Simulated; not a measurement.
InHO2 in space group Pnnm (No. 58; In on 2a, H on 2c, O on 4g) at seven volumes, HSE06 in a plane-wave PAW code, shape and atoms relaxed at each. One row is withheld.

| V (Å³/atom) | P (GPa) | gap on the k-mesh (eV) |
|---|---|---|
| 8.866 | 20.68 | 4.46 |
| 9.158 | 12.60 | 4.20 |
| 9.450 | ? | ? |
| 9.742 | -0.02 | 3.71 |
| 10.035 | -4.90 | 3.48 |
| 10.327 | -9.01 | 3.26 |
| 10.619 | -12.44 | 3.05 |

### Question
Fit the shown pressures and predict the withheld one.

### Answer
P = (3/2)B₀(x^(7/2) − x^(5/2))[1 + (3/4)(B′ − 4)(x − 1)] with x = (V₀/V)^(2/3). Least squares on the six rows gives V₀ = 9.741 Å³/atom, B₀ = 176 GPa, B′ = 4.66. At V = 9.450, x = 1.0204 and P = 5.73 GPa. The run itself gave 5.77 GPa.

### Question
Do the same for the gap.

### Answer
A parabola in y = ln(V/V₀) gives E_g = 3.71 + (-7.8)y + (2)y² eV; at y = -0.0303 that is 3.95 eV. The run gave 3.95 eV.

The first step of the workflow began from a Materials Project structure, measured or hypothetical; the Crystallography Open Database copy checked does not list it. COD files the formula under space group No. 31, a subgroup of Pnnm that lets H move off centre. Here symmetry holds each H midway between two O atoms at every volume, so the pressures and gaps are those of centred hydrogen bonds. Its standing as an ambient phase is unchecked. The cell was relaxed with HSE06 under the symmetry of its start; whether a distortion lowers the energy is not shown. Scalar-relativistic: spin–orbit coupling is off unless named, which matters more the heavier the elements.

Potentials: the later of the program's two PAW sets.
